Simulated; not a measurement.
Simulated powder pattern, Mo Kα, λ = 0.71073 Å (kinematic, ideal powder, no thermal factors, no anomalous dispersion; the 30 strongest lines at most, above 1 %, up to 2θ = 45°):

| 2θ (°) | d (Å) | I/Imax (%) |
|---|---|---|
| 12.70 | 3.212 | 2.5 |
| 14.68 | 2.782 | 100 |
| 20.81 | 1.967 | 71 |
| 24.46 | 1.678 | 1.4 |
| 25.56 | 1.606 | 25 |
| 29.60 | 1.391 | 12 |
| 33.19 | 1.244 | 31 |
| 36.47 | 1.136 | 23 |
| 42.36 | 0.984 | 6.9 |

The pattern belongs to a structure relaxed with plane-wave PAW LDA.

Q: Pick the material that matches.
A) CaS, rock salt
B) SiNi3, Cu3Au type
C) PbO2, rutile
D) CdF2, fluorite

A: A, CaS, rock salt

Q: Give the lattice parameters.

A: a = 5.564 Å.

Space group Fm-3m (rock salt). The LDA relaxation kept the symmetry of its start; phonons on a q-mesh show no instability.

Potentials: the later of the program's two PAW sets.
